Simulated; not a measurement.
An input:

Input:
```yaml
crystal:
  lattice:
    - [0.0, 5.5855196797, 5.5855196797]
    - [5.5855196797, 0.0, 5.5855196797]
    - [5.5855196797, 5.5855196797, 0.0]
  atoms:
    - { symbol: Nb, position: [0.7953010206, 0.7953010206, 0.2046989794] }
    - { symbol: Nb, position: [0.2046989794, 0.2046989794, 0.7953010206] }
    - { symbol: Nb, position: [0.2046989794, 0.7953010206, 0.7953010206] }
    - { symbol: Nb, position: [0.7953010206, 0.2046989794, 0.2046989794] }
    - { symbol: Nb, position: [0.7953010206, 0.2046989794, 0.7953010206] }
    - { symbol: Nb, position: [0.2046989794, 0.7953010206, 0.2046989794] }
    - { symbol: Si, position: [0.5, 0.5, 0.5] }
    - { symbol: Si, position: [0.5, 0.0, 0.5] }
    - { symbol: Si, position: [0.0, 0.5, 0.5] }
    - { symbol: Si, position: [0.0, 0.5, 0.0] }
    - { symbol: Si, position: [0.5, 0.0, 0.0] }
    - { symbol: Si, position: [0.5, 0.5, 0.0] }
    - { symbol: Si, position: [0.0, 0.0, 0.5] }
    - { symbol: Ni, position: [0.1682721038, 0.1682721038, 0.4951836886] }
    - { symbol: Ni, position: [0.8317278962, 0.8317278962, 0.5048163114] }
    - { symbol: Ni, position: [0.8317278962, 0.5048163114, 0.8317278962] }
    - { symbol: Ni, position: [0.1682721038, 0.4951836886, 0.1682721038] }
    - { symbol: Ni, position: [0.1682721038, 0.1682721038, 0.1682721038] }
    - { symbol: Ni, position: [0.8317278962, 0.8317278962, 0.8317278962] }
    - { symbol: Ni, position: [0.5048163114, 0.8317278962, 0.8317278962] }
    - { symbol: Ni, position: [0.4951836886, 0.1682721038, 0.1682721038] }
    - { symbol: Ni, position: [0.6167077345, 0.1498767964, 0.6167077345] }
    - { symbol: Ni, position: [0.3832922655, 0.8501232036, 0.3832922655] }
    - { symbol: Ni, position: [0.3832922655, 0.3832922655, 0.3832922655] }
    - { symbol: Ni, position: [0.6167077345, 0.6167077345, 0.6167077345] }
    - { symbol: Ni, position: [0.1498767964, 0.6167077345, 0.6167077345] }
    - { symbol: Ni, position: [0.8501232036, 0.3832922655, 0.3832922655] }
    - { symbol: Ni, position: [0.3832922655, 0.3832922655, 0.8501232036] }
    - { symbol: Ni, position: [0.6167077345, 0.6167077345, 0.1498767964] }
kpoints:
  mp_grid: { grid: [7, 7, 7] }
hamiltonian:
  xc: r2scan
  pseudopotentials: { kind: paw }
scf:
  occupations: { method: gaussian, width: 0.05 }
relax:
  f_tol: 0.01
  max_steps: 60
  cell: { stress_tol: 0.015 }
output: { eigenvalues: true }
```

How many symmetry operations and irreducible k-points will the run report?

48 operations, 20 of 343 k-points.

With a cutoff of 500 eV, how many plane waves at Γ?

8801.

It took very roughly 15 core-minutes on shared server cores.

Space group Fm-3m. The first step of the workflow began from a Materials Project structure, measured or hypothetical; the Crystallography Open Database copy checked does not list it. Its standing as an ambient phase is unchecked. Symmetry was held in the r²SCAN relaxation; its stability against distortions is not shown here. The run is not spin-polarised.

Potentials: the later of the program's two PAW sets.

The program is a plane-wave DFT code.
